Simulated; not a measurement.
## Na2Zn2S3 — Na-23 nuclear quadrupole resonance

Cell: a Materials Project structure (computed, not necessarily an observed phase), taken as it stands.

Space group P2_1/c (No. 14); a = 7.0190, b = 7.0696, c = 7.0421 Å, β = 118.07°.

```csv
site,Wyckoff,site symmetry,x,y,z
Na,4e,1,0.8551,0.8370,0.5987
Zn,4e,1,0.6588,0.1177,0.9310
S9,4e,1,0.6353,0.4061,0.7587
S13,2a,-1,0.0000,0.0000,0.0000
```

One atom of each set is listed.

Level of theory: DFT, r2SCAN, plane waves and PAW, scalar-relativistic, 500 eV cutoff, Γ-centred 5×4×5 k-points, Fermi–Dirac smearing 0.02 eV.

Na-23: I = 3/2, Q = 104.0 mb (year-2017 value). Static lattice, zero field.

Problem. Predict the zero-field Na-23 lines of each site.

Solution. For I = 3/2 there is one line, ν = (|C_Q|/2)(1 + η²/3)^½.

| site | atoms | V_zz (10²¹ V/m²) | C_Q (MHz) | η | line frequencies (MHz) |
| --- | --- | --- | --- | --- | --- |
| Na | 4 | 1.38 | 3.48 | 0.46 | 1.80 |

At Na V_zz stands upright on the plane through its three neighbours (within 3°).

Cost: the run behind this (14 atoms in its input) took 2.1 min of wall time on one thread of Arm Neoverse V2, with a peak memory of 1.6 GiB. The host was shared, so the time is rough. The program was a development build.
